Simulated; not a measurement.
A run. Input:

Input:
```yaml
crystal:
  lattice:
    - [5.1892660475, 0.0, 0.0]
    - [0.0, 5.2417465473, 0.0]
    - [-0.9037797176, 0.0, 5.30262128]
  atoms:
    - { symbol: Zr, position: [0.7242860957, 0.9561493039, 0.7898489374] }
    - { symbol: Zr, position: [0.2757139043, 0.0438506961, 0.2101510626] }
    - { symbol: Zr, position: [0.2757139043, 0.4561493039, 0.7101510626] }
    - { symbol: Zr, position: [0.7242860957, 0.5438506961, 0.2898489374] }
    - { symbol: O, position: [0.0648815603, 0.1738390742, 0.8501850826] }
    - { symbol: O, position: [0.9351184397, 0.8261609258, 0.1498149174] }
    - { symbol: O, position: [0.9351184397, 0.6738390742, 0.6498149174] }
    - { symbol: O, position: [0.0648815603, 0.3261609258, 0.3501850826] }
    - { symbol: O, position: [0.5489196935, 0.2567415146, 0.0247134236] }
    - { symbol: O, position: [0.4510803065, 0.7432584854, 0.9752865764] }
    - { symbol: O, position: [0.4510803065, 0.7567415146, 0.4752865764] }
    - { symbol: O, position: [0.5489196935, 0.2432584854, 0.5247134236] }
kpoints:
  mp_grid: { grid: [6, 5, 5] }
  band_path:
    path:
      - [[0.0, 0.0, 0.0], [0.0, 0.5, 0.0], [0.0, 0.5, 0.5], [0.0, 0.0, 0.5], [0.0, 0.0, 0.0], [-0.5, 0.0, 0.5], [-0.5, 0.5, 0.5], [0.0, 0.5, 0.0], [-0.5, 0.5, 0.0], [-0.5, 0.0, 0.0], [0.0, 0.0, 0.0]]  # Γ-Z-D-B-Γ-A-E-Z-C_2-Y_2-Γ
      - [VBM, CBM]
    npoints: 11
basis: { xc_grid: 2 }
hamiltonian:
  xc: pbe
  pseudopotentials: { paw: { folder: ./paw }, kind: paw }
scf:
  n_extra_bands: 24
  convergence: { dr2_threshold: 0.0000000001 }
  occupations: { method: fixed }
checkpoint: { write: static.run }
output:
  forces: true
  stress: true
  eigenvalues: true
  cutoff_correction: 700 eV
  dos:
    e_range: [-15.0, 12.0]
    de: 0.05
    nscf_kmesh: { grid: [8, 8, 8] }
    projected: { site_lists: { cell: [O, Zr] } }
```

Output (shortened):

```
Pseudopotential: Zr, paw, valence charge 12
Pseudopotential: O, paw, valence charge 6
Functional definition: PBE
Crystal: 12 atoms, lattice volume = 144.236 Å³
Basis set: ecut = 420 eV, 2841 PW (Γ), exchange–correlation on 72×72×72 points (8 copies of the dense FFT grid, shifted against one another)
Bands: 72, of which v1, the nominal top of the filled ones, is band 48 counted from 1 (47 counted from 0)
Symmetry: 4 space group operations
Space group: P21/c (ITA 14), of the structure as read, at distance tolerance 5.2e-5 Å
k-points: 48 of 150
SCF iter   1: F=—  HF=-21296.679981 eV  |F-HF|=—  |Δ(HF+E_count)|=         —  Δρ=5.47e-2  dr2=4.27e0  ethr=3.10e-3  ⟨swp⟩=4.0  Hψ=11487  notcnv=0  defer=885
preconditioner: auto → Resta (q_TF=auto, 2.549 Å⁻¹)
SCF iter   2: F=—  HF=-21296.299279 eV  |F-HF|=—  |Δ(HF+E_count)|=   3.81e-1  Δρ=3.22e-2  dr2=1.18e0  ethr=3.10e-3  ⟨swp⟩=2.9  Hψ=5526  notcnv=0  defer=1030
SCF iter   3: F=—  HF=-21296.318463 eV  |F-HF|=—  |Δ(HF+E_count)|=   1.92e-2  Δρ=1.64e-2  dr2=4.62e-1  ethr=1.23e-3  ⟨swp⟩=2.0  Hψ=3876  notcnv=0  defer=1017
SCF iter   4: F=—  HF=-21296.263392 eV  |F-HF|=—  |Δ(HF+E_count)|=   5.51e-2  Δρ=3.34e-3  dr2=1.39e-2  ethr=4.81e-4  ⟨swp⟩=2.2  Hψ=4817  notcnv=0  defer=1050
SCF iter   5: F=—  HF=-21296.277517 eV  |F-HF|=—  |Δ(HF+E_count)|=   1.41e-2  Δρ=2.63e-3  dr2=8.45e-3  ethr=1.45e-5  ⟨swp⟩=2.0  Hψ=4333  notcnv=0  defer=1056
SCF iter   6: F=—  HF=-21296.276591 eV  |F-HF|=—  |Δ(HF+E_count)|=   9.25e-4  Δρ=5.30e-4  dr2=3.86e-4  ethr=8.80e-6  ⟨swp⟩=2.0  Hψ=4217  notcnv=0  defer=1056
SCF iter   7: F=—  HF=-21296.277103 eV  |F-HF|=—  |Δ(HF+E_count)|=   5.12e-4  Δρ=1.61e-4  dr2=2.70e-5  ethr=4.02e-7  ⟨swp⟩=2.0  Hψ=4132  notcnv=0  defer=1050
SCF iter   8: F=—  HF=-21296.277085 eV  |F-HF|=—  |Δ(HF+E_count)|=   1.85e-5  Δρ=1.96e-5  dr2=4.96e-7  ethr=2.81e-8  ⟨swp⟩=2.0  Hψ=4105  notcnv=0  defer=864
SCF iter  11: F=-21296.277086 eV  HF=-21296.277086 eV  |F-HF|=5.82e-11  |Δ(HF+E_count)|=   1.06e-9  Δρ=2.08e-7  dr2=5.72e-11  ethr=1.00e-12  ⟨swp⟩=12.5  Hψ=18554  notcnv=0
SCF 1 converged in 11 iterations: F = -21296.277086 eV  dr2 = 5.72e-11
NSCF: frozen V_eff on 80 k-points
NSCF: frozen V_eff on 80 k-points
NSCF: frozen V_eff on 80 k-points
NSCF: frozen V_eff on 80 k-points
NSCF: frozen V_eff on 29 k-points
NSCF: frozen V_eff on 14 k-points
NSCF: frozen V_eff on 27 k-points
NSCF: frozen V_eff on 19 k-points
NSCF: frozen V_eff on 7 k-points
NSCF: frozen V_eff on 123 k-points
NSCF: frozen V_eff on 170 k-points
SCF converged after 11 iterations
Free energy (F): -21296.277086 eV
Harris-Foulkes:  -21296.277086 eV  (|F-HF|=5.82e-11)
Internal energy: -21296.277086 eV  (E = F + TS)
E sigma→0 (E₀):  -21296.277086 eV
Estimated correction to a cutoff of 700 eV: -0.029008 eV
Fermi energy:    10.086375 eV
--- Per-component energies (eV) ---
  E_band       = -402.499891
  E_kinetic    = 2617.501069
  E_local      = -5055.177884  (includes V_loc(G=0)·N_el)
  E_nonlocal   = 705.062365
  E_hartree    = 1760.636683
  E_xc         = -1198.620866
  E_vxc        = -1471.128188  (∫ρ·V_xc dr)
  E_paw        = -13154.034268  (= ΣΔE_a)
  E_vpaw       = -720.036888  (= ΣTr[D̂ρ^β])
  E_aug_tail   = 0.006117  (compensation charges beyond the density's cutoff)
  E_ewald      = -6971.650302
  E_smearing   =  0.000000  (= −TS)
  E_closure    =  0.000000  (closes the sum)
  Σ components = -21296.277086   (vs F -21296.277086, Δ=0.00e0)
  [band-id]    e_kinetic+e_local+e_nonlocal+2·e_hartree+e_vxc+e_vpaw+e_augmentation_tail = -402.500043   (vs E_band -402.499891, Δ=-1.52e-4)
--- Forces (eV/Å), atoms counted from 1 ---
  atom   1  Zr     0.00035675    -0.00011637     0.00074666
  atom   2  Zr    -0.00035675     0.00011637    -0.00074666
  atom   3  Zr    -0.00035675    -0.00011637    -0.00074666
  atom   4  Zr     0.00035675     0.00011637     0.00074666
  atom   5  O      0.00046293     0.00000796     0.00033853
  atom   6  O     -0.00046293    -0.00000796    -0.00033853
  atom   7  O     -0.00046293     0.00000796    -0.00033853
  atom   8  O      0.00046293    -0.00000796     0.00033853
  atom   9  O     -0.00042216    -0.00021445    -0.00000524
  atom  10  O      0.00042216     0.00021445     0.00000524
  atom  11  O      0.00042216    -0.00021445     0.00000524
  atom  12  O     -0.00042216     0.00021445    -0.00000524
  max |Σ_I F_I| component: 0.00e0 eV/Å
--- Stress (GPa, compression-positive) ---
        0.001710       0.000000      -0.002523
        0.000000       0.000555       0.000000
       -0.002523       0.000000       0.003140
  P = ⅓ Tr σ = 0.0018 GPa (0.018 kbar)
--- Band table (eV; the first three rows and the last of 48) ---
  k-point 0: bands = ["-37.5178", "-37.4612", "-37.4560", "-37.4541", "-16.0943", "-16.0387", "-16.0330", "-15.7398", "-15.6389", "-15.5928", "-15.5383", "-15.5043", "-15.4708", "-15.4542", "-15.4046", "-15.3297", "-7.4044", "-6.4333", "-6.2511", "-6.2240", …
  k-point 1: bands = ["-37.5122", "-37.4659", "-37.4560", "-37.4551", "-16.0607", "-16.0027", "-15.9842", "-15.7754", "-15.6946", "-15.5633", "-15.5371", "-15.5278", "-15.4733", "-15.4446", "-15.4121", "-15.3862", "-7.2563", "-6.3909", "-6.2574", "-6.1882", …
  k-point 2: bands = ["-37.4978", "-37.4799", "-37.4559", "-37.4557", "-15.9686", "-15.9265", "-15.8765", "-15.8203", "-15.8072", "-15.6422", "-15.5148", "-15.5131", "-15.4915", "-15.4736", "-15.4363", "-15.4281", "-6.8746", "-6.4301", "-6.2898", "-6.2199", …
  k-point 47: bands = ["-37.4826", "-37.4794", "-37.4652", "-37.4619", "-16.0509", "-16.0363", "-15.9980", "-15.9751", "-15.5883", "-15.5538", "-15.5088", "-15.4812", "-15.4586", "-15.4470", "-15.3953", "-15.3828", "-6.7346", "-6.6586", "-6.4578", "-6.4435", …
```

Cost: very roughly 6 core-minutes on shared cores.

Space group P2_1/c. The cell was relaxed with PBE under the symmetry of its start. The run is not spin-polarised. Spin–orbit coupling is left out wherever it is not named.

Potentials: the earlier of the program's two PAW sets.

The program is a plane-wave DFT code.
